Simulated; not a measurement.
A plane-wave DFT run (scalar-relativistic PAW potentials unless the input names others): input and command.

```yaml
crystal:
  lattice:
    - [-1.9131744726, 1.9131744726, 3.908847306]
    - [1.9131744726, -1.9131744726, 3.908847306]
    - [1.9131744726, 1.9131744726, -3.908847306]
  atoms:
    - { symbol: Ti, position: [0.0, 0.0, 0.0] }
    - { symbol: Ru, position: [0.5, 0.5, 0.0] }
    - { symbol: Ru, position: [0.25, 0.75, 0.5] }
    - { symbol: Ru, position: [0.75, 0.25, 0.5] }
basis:
  ecutwfc: 420
  precision: f64
kpoints:
  mp_grid: { grid: [18, 18, 18] }
hamiltonian:
  xc: pbe
scf:
  occupations: { method: gaussian, width: 0.1 }
  eigensolver: { kind: davidson }
  algorithm: density_mixing
output:
  forces: true
  eigenvalues: true
  stress: true
```

```bash
dft run input.yaml --threads 1 --pin off --max-ram 2560MiB --backend cpu --events-out ev --progress --plain --runs-dir out
```

Abridged log:
```
Basis set: ecut = 420 eV, 1097 PW (Γ), exchange–correlation on 64×64×64 points (8 copies of the dense FFT grid, shifted against one another)
Bands: 36, of which v1, the nominal top of the filled ones, is band 30 counted from 1 (29 counted from 0)
Symmetry: 16 space group operations
k-points: 480 of 5832
SCF iter   1: F=—  HF=-20136.386920 eV  |F-HF|=—  |Δ(HF+E_count)|=         —  Δρ=9.15e-3  dr2=6.56e-2  ethr=1.77e-3  ⟨swp⟩=4.6  Hψ=64353  notcnv=0
SCF iter   2: F=—  HF=-20136.384578 eV  |F-HF|=—  |Δ(HF+E_count)|=   2.34e-3  Δρ=4.87e-3  dr2=1.76e-2  ethr=1.09e-4  ⟨swp⟩=2.0  Hψ=32004  notcnv=0  defer=2
SCF iter   3: F=—  HF=-20136.384000 eV  |F-HF|=—  |Δ(HF+E_count)|=   5.78e-4  Δρ=9.49e-4  dr2=4.92e-4  ethr=7.46e-7  ⟨swp⟩=4.0  Hψ=71822  notcnv=0
SCF iter   4: F=—  HF=-20136.383980 eV  |F-HF|=—  |Δ(HF+E_count)|=   1.99e-5  Δρ=2.78e-4  dr2=5.51e-5  ethr=7.46e-7  ⟨swp⟩=2.7  Hψ=32334  notcnv=0
SCF iter   5: F=—  HF=-20136.383979 eV  |F-HF|=—  |Δ(HF+E_count)|=   9.38e-7  Δρ=8.59e-5  dr2=7.25e-6  ethr=9.18e-8  ⟨swp⟩=3.5  Hψ=33774  notcnv=0
SCF iter   6: F=—  HF=-20136.383979 eV  |F-HF|=—  |Δ(HF+E_count)|=   2.55e-7  Δρ=2.94e-5  dr2=8.64e-7  ethr=1.21e-8  ⟨swp⟩=3.4  Hψ=33799  notcnv=0
SCF iter   7: F=-20136.383979 eV  HF=-20136.383979 eV  |F-HF|=8.55e-9  |Δ(HF+E_count)|=   1.09e-8  Δρ=4.11e-6  dr2=1.07e-8  ethr=1.44e-9  ⟨swp⟩=3.8  Hψ=35623  notcnv=0
the search or the solves at the SCF's close seem to have found levels that the self-consistency loop had missed (the run counts 2). By its estimate they hold under 1e-12 electrons; where the run keeps them, the occupations were computed again with them
SCF 1 converged in 7 iterations: F = -20136.383979 eV  dr2 = 1.07e-8
  Residual-converged pass: ⟨swp⟩=3.5  Hψ=46218  notcnv=0  max |occ|·‖R‖ = 6.7e-6 eV (tolerance 6.7e-6 eV) dr2=1.29e-8  dr2_onsite=1.15e-9  max |Δocc| = 1.1e-8
SCF converged after 7 iterations
Free energy (F): -20136.383979 eV
Harris-Foulkes:  -20136.383979 eV  (|F-HF|=8.55e-9)
Internal energy: -20136.358987 eV  (E = F + TS)
E sigma→0 (E₀):  -20136.371483 eV
Entropy (-TS):   -0.024992 eV (-6.248 meV/atom)
Fermi energy:    20.488538 eV
--- Forces (eV/Å), atoms counted from 1 ---
  atom   1  Ti     0.00000000     0.00000000     0.00000000
  atom   2  Ru     0.00000000     0.00000000     0.00000000
  atom   3  Ru     0.00000000     0.00000000     0.00000000
  atom   4  Ru     0.00000000     0.00000000     0.00000000
--- Stress (GPa, compression-positive) ---
        0.000931       0.000000       0.000000
        0.000000       0.000931       0.000000
        0.000000       0.000000       0.019219
  P = ⅓ Tr σ = 0.0070 GPa (0.070 kbar)
```

Apart from outputs, empty bands and the relaxation, which only the reference makes, the input differs from a reference run on usual settings in scf.eigensolver.kind: not typed → "davidson"; basis.precision: not typed → "f64"; scf.algorithm: not typed → "density_mixing". The reference, at the same geometry, ended its own course with pressure 0.01 GPa, largest force 0.000 eV/Å, no gap on the mesh. This run converged in 7 SCF iterations with an energy at zero smearing within 0.01 meV/atom of the reference's, pressure 0.01 GPa, largest force 0.000 eV/Å, no gap on the mesh.

Time: 81 s on 1 thread of Arm Neoverse V1 (shared host), peak memory 0.75 GiB.